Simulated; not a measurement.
ZnS:
```cif
data_S2Zn2
_chemical_formula_sum 'Zn2 S2'
_space_group_name_H-M_alt 'P 1'
_space_group_IT_number 1
_cell_length_a 3.73813
_cell_length_b 3.73813
_cell_length_c 6.14304
_cell_angle_alpha 90.000
_cell_angle_beta 90.000
_cell_angle_gamma 120.000
loop_
_space_group_symop_operation_xyz
  'x, y, z'
loop_
_atom_site_label
_atom_site_type_symbol
_atom_site_fract_x
_atom_site_fract_y
_atom_site_fract_z
_atom_site_occupancy
Zn1 Zn 0.33333 0.66667 0.00059 1
Zn2 Zn 0.66667 0.33333 0.50059 1
S1 S 0.33333 0.66667 0.37441 1
S2 S 0.66667 0.33333 0.87441 1
```

Relaxed with LDA.

Problem. Decompose the optical modes at the zone centre into irreducible representations, and say which are infrared and Raman allowed.

Solution. Point group 6mm: Γ_opt = A1 + 2B1 + E1 + 2E2. Infrared: A1, E1. Raman: A1, E1, E2.

Problem. Assign frequencies (DFPT, the unnamed program at the LDA level (PAW); without the LO–TO term).

Solution. E2 71, B1 200, A1 289, E1 293, E2 299, B1 349 cm⁻¹.

Subscripts of B labels follow the axes of the standard setting.

Space group P6_3mc (wurtzite). The LDA relaxation kept the symmetry of its start.

Potentials: the earlier of the program's two PAW sets. The files were generated under PBE; for other functionals the program regenerates the frozen cores, and for LDA and PBEsol the local potential too.
